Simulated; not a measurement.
Input:

SnS:
```
CELL_PARAMETERS angstrom
      8.62223     0.00000     0.00000
      0.00000     3.94066     0.00000
      0.00000     0.00000     5.91188
ATOMIC_POSITIONS crystal
  Sn 0.62299 0.25000 0.67784
  Sn 0.12299 0.25000 0.82216
  Sn 0.37701 0.75000 0.32216
  Sn 0.87701 0.75000 0.17784
  S  0.67647 0.25000 0.11848
  S  0.17647 0.25000 0.38152
  S  0.32353 0.75000 0.88152
  S  0.82353 0.75000 0.61848
```

This is the HSE06-relaxed structure. Tensor components refer to the Cartesian frame of this cell.

Question: All from the unnamed program at the HSE06 level (PAW), unless another level is named. Give the band gap.

Answer: 0.85 eV (indirect).

Question: And the smallest direct gap on the standard path?

Answer: 1.50 eV.

Question: Next, the gap with spin–orbit coupling?

Answer: 0.84 eV (at the special points and the edges found without it).

Question: Give the valence-band maximum.

Answer: on the Γ–Z line, 35 % of the way from Γ (k = 0.000, 0.000, 0.174 in fractions of the reciprocal vectors).

Question: Give the conduction-band minimum.

Answer: at T (k = 0.000, 0.500, 0.500 in fractions of the reciprocal vectors).

Space group Pnma. The cell was relaxed with HSE06 under the symmetry of its start. The volume moved by 49 % from the start of the relaxation. The hybrid was solved on a coarse mesh, the path and, where they were found, the r²SCAN edge points; its band edges are the extreme levels among these. Spin–orbit coupling is left out wherever it is not named.

Potentials: the later of the program's two PAW sets.
